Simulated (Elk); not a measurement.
## An alchemical path at a fixed count of electrons

Fractional nuclear charges stand for the mean of neighbouring elements (the virtual-crystal approximation); no such atom exists.

The cell is held:

```
cell (Å)
  0.0000 2.5228 2.5228
  2.5228 0.0000 2.5228
  2.5228 2.5228 0.0000
atom  nuclear charge  fractional position
  1  48.00  0.0000 0.0000 0.0000
  2  16.00  0.5000 0.5000 0.5000
```

This is a prototype cell at a chosen volume, and whether it is the ground state is a separate question.

Computed with Elk 11.2.3 (with local patches); functional PBE, scalar-relativistic. Settings: a Γ-centred 10×10×10 k mesh, Fermi–Dirac smearing of 0.027 eV, R·Kmax = 7.5, lmax = 8, sphere radii Cd 2.26, S 2.26 bohr, no spin polarisation. Methods: all-electron APW+lo with Dirac cores.

The Elk basis is close to the shipped one, so empty levels can be off by a tenth of an eV or more.

Atoms 1, 2 change charge, one up and one down. N(EF) comes from the interpolated density of states, gaps from the mesh and a band path.

```
                     charges  gap (eV)  N(EF), interpolated DOS (states/eV/atom)  sphere electrons − Z, atom 1  interstitial electrons
46.50 (Pd–Ag), 17.50 (Cl–Ar)      0.00                                      0.09                        -1.674                   2.698
      47.00 (Ag), 17.00 (Cl)      1.04                                         0                        -1.774                       ?
       48.00 (Cd), 16.00 (S)      0.08                                         0                             ?                   3.116
```

(1) Give the missing entry: row "47.00 (Ag), 17.00 (Cl)", column "interstitial electrons".

(2) What belongs in the row "48.00 (Cd), 16.00 (S)", column "sphere electrons − Z, atom 1"?

(3) One more run of the series gave gap (eV) = 1.15, N(EF), interpolated DOS (states/eV/atom) = 0, sphere electrons − Z, atom 1 = -1.899, interstitial electrons = 2.935. Which charges did it have?

(4) Where do the band edges lie along the series?

Results:

(1) 2.790.

(2) -2.039.

(3) 47.50 (Ag–Cd), 16.50 (S–Cl). Neighbours weren't tried against these numbers.

(4) 47.00 (Ag), 17.00 (Cl): L → Γ, smallest direct gap on the path 3.25 eV; 48.00 (Cd), 16.00 (S): L → X, smallest direct gap on the path 3.04 eV.

Run times: 4 timed runs behind this (inputs of 2 atoms) took 19 to 27 s of wall time each, on one thread of Arm Neoverse V1. Launch command: `OMP_NUM_THREADS=1 elk`. The hosts were shared with other jobs, which can slow a run.
